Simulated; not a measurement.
Relaxed-ion elastic tensor of HfRh (CsCl type, Pm-3m) in GPa (Voigt order), DFT-PBE with PAW potentials; density 13.32 g/cm³, 17.55 Å³ per atom.

```
     1    2    3     4     5     6
-  ---  ---  ---  ----  ----  ----
1  187  171  171   0.0   0.0   0.0
2  171  187  171   0.0   0.0   0.0
3  171  171  187   0.0   0.0   0.0
4  0.0  0.0  0.0  55.0   0.0   0.0
5  0.0  0.0  0.0   0.0  55.0   0.0
6  0.0  0.0  0.0   0.0   0.0  55.0
```

### Question
Is the crystal mechanically stable?

### Answer
Yes: the smallest eigenvalue of C is 16.1 GPa.

### Question
Work out the Voigt, Reuss and Hill averages.

### Answer
K_V = 177, K_R = 177, K_H = 177; G_V = 36.2, G_R = 16.5, G_H = 26.4 GPa.

### Question
Give Young's modulus, Poisson's ratio, Pugh's ratio and the universal anisotropy index.

### Answer
E = 9KG/(3K + G) = 75.4 GPa; ν = 0.43; K/G = 6.70 (ductile by the Pugh limit of 1.75); A_U = 5G_V/G_R + K_V/K_R − 6 = 5.97.

### Question
Estimate the sound speeds and the Debye temperature.

### Answer
v_l = √((K + 4G/3)/ρ) = 3990 m/s, v_t = √(G/ρ) = 1410 m/s, mean 1600 m/s; Θ = (h/k)(3n/4πV)^(1/3) v_m = 183 K.

### Question
Give the Zener ratio and Young's modulus along [100], [110] and [111].

### Answer
A = 2C44/(C11 − C12) = 6.83; 1/E = S11 − 2(S11 − S12 − S44/2)Γ with Γ = 0, 1/4, 1/3 gives 23.8, 64.4, 150 GPa.

### Question
Solve the Christoffel equation for the three sound speeds along [100], [110], [111].

### Answer
Eigenvalues of C_ijkl n_j n_l equal ρv². In km/s, slowest first: [100] 2.03, 2.03, 3.75; [110] 0.78, 2.03, 4.19; [111] 1.33, 1.33, 4.33.

The workflow started from a Materials Project entry (that database holds measured and hypothetical structures alike); the Crystallography Open Database files this formula in space group No. 221, but the cells were not matched. Whether it is the stable phase at ambient conditions was not checked. Symmetry was held in the PBE relaxation; of distortions, only those at the zone centre were tested. The run is not spin-polarised. As this level gives no gap, shear constants depend on the k-mesh and smearing (Fermi–Dirac, 0.1 eV here). Scalar-relativistic: spin–orbit coupling is off unless named, which matters more the heavier the elements.

Potentials: the later of the program's two PAW sets.
